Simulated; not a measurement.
# Data sheet: BP (DFT)

BP:
```yaml
crystal:
  lattice:
    - [2.69076, 0.00000, 0.00000]
    - [0.00000, 2.69076, 0.00000]
    - [0.00000, 0.00000, 2.69076]
  atoms:
    - { symbol: B, position: [0.00000, 0.00000, 0.00000] }
    - { symbol: P, position: [0.50000, 0.50000, 0.50000] }
```

Space group Pm-3m (No. 221), CsCl type; conventional cell a = 2.6908 Å, b = 2.6908 Å, c = 2.6908 Å, α = 90.00°, β = 90.00°, γ = 90.00°.

Method: PBEsol in a plane-wave PAW code. The cell and atoms are relaxed at this level. Other levels are named where they apply.

Cell and energy:

- Volume per atom = 9.74 Å³
- Density = 3.56 g/cm³
- Formation energy from the elements (no fitted shifts) = 1.30 eV/atom

Electronic structure:

- Electronic character: metallic (no gap)
- Density of states at the Fermi level: 0.39 states/eV per atom (mean over ±0.08 eV)

Mechanics:

- Bulk modulus (Birch–Murnaghan fit) = 146 GPa
- Pressure derivative B′ = 3.9
- Elastic constants (relaxed ions, GPa) = C11 = 134, C12 = 152, C44 = -52.6
- Mechanical stability = unstable (C has a negative eigenvalue)

Phonons:

Zone-centre stability: unstable, softest mode 187i cm⁻¹

The start of the workflow was typed in or built on a structure type; neither database checked (COD, Materials Project) lists it. It is not the phase usual at ambient conditions (space group No. 216). The cell was relaxed with PBEsol under the symmetry of its start. The volume moved by 16 % from the start of the relaxation. Its formation energy is positive at this level, so the cell may be metastable or incomplete. As this level gives no gap, shear constants depend on the k-mesh and smearing (Fermi–Dirac, 0.1 eV here). As this level gives no gap, phonon frequencies hold no LO–TO term and depend on the k-mesh and smearing (Fermi–Dirac, 0.1 eV here). The references are the lowest solids computed at this level, not always the standard phases.

Potentials: the earlier of the program's two PAW sets. The files were generated under PBE; for other functionals the program regenerates the frozen cores, and for LDA and PBEsol the local potential too.
